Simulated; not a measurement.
AlReGe (I4mm) from a database structure, relaxed with r2SCAN, was run in a plane-wave code under altered settings. All numbers are computed, without spin polarisation but where a row says otherwise.

```
Al Re Ge
1.0
    -1.62012    1.62012    4.06336
     1.62012   -1.62012    4.06336
     1.62012    1.62012   -4.06336
Al Re Ge
1 1 1
Direct
  0.66478 0.66478 0.00000
  0.99686 0.99686 0.00000
  0.33836 0.33836 0.00000
```

The base run's other keys:
```yaml
kpoints:
  mp_grid: { grid: [6, 6, 6] }
hamiltonian:
  xc: hse06
scf:
  occupations: { method: fixed }
  n_extra_bands: 4
```

It takes 18 iterations with 849 plane waves at 420 eV and 30 k points, and leaves a mean stress of -1.50 GPa. The gap over this mesh is 0.831 eV. It ran on 4 threads of Arm Neoverse N1, with other jobs on the host.

Outcomes, with energy and stress as changes against the base:
```tsv
setting	outcome	ΔF (meV/atom)	Δ mean stress (GPa)	gap on the mesh (eV)	iterations	wall time
hamiltonian.xc: hf	converged	–	+3.5	5.349	36	65 s
PBE hybrid, exx coeff 0.15, omega 0.5 1/Å	converged	–	+3.7	0.458	18	43 s
PBE hybrid, exx coeff 0.35, unscreened	converged	–	-2.5	1.929	23	49 s
scf.occupations: cold 0.001	converged	0.0	0.0	0.831	18	44 s
```
A dash marks a value that wasn't obtained or can't be compared. Stress is positive in compression. The base took 44 s.

- hamiltonian.xc: hf. The mean stress moves by +3.5 GPa and the gap on the mesh by +4.519 eV (to 5.349). It's another functional on the same cell, so totals aren't comparable.
- PBE hybrid, exx coeff 0.15, omega 0.5 1/Å. That is 15 % exact exchange, screened with ω = 0.5 1/Å, against HSE06's 25 % screened at 0.208 1/Å. The mean stress moves by +3.7 GPa and the gap on the mesh by -0.373 eV (to 0.458). Totals of different functionals aren't comparable.
- PBE hybrid, exx coeff 0.35, unscreened. That is 35 % exact exchange, at all ranges, against HSE06's 25 % screened at 0.208 1/Å. The mean stress moves by -2.5 GPa and the gap on the mesh by +1.098 eV (to 1.929). Totals of different functionals aren't comparable.

Within 1 meV an atom, 0.1 GPa and 0.005 eV of the base stay: scf.occupations: cold 0.001.

Spin-orbit coupling is left out, which matters wherever the heavy atoms make up the band edges.

The program warns that its thresholds are loose for a hybrid's stress.
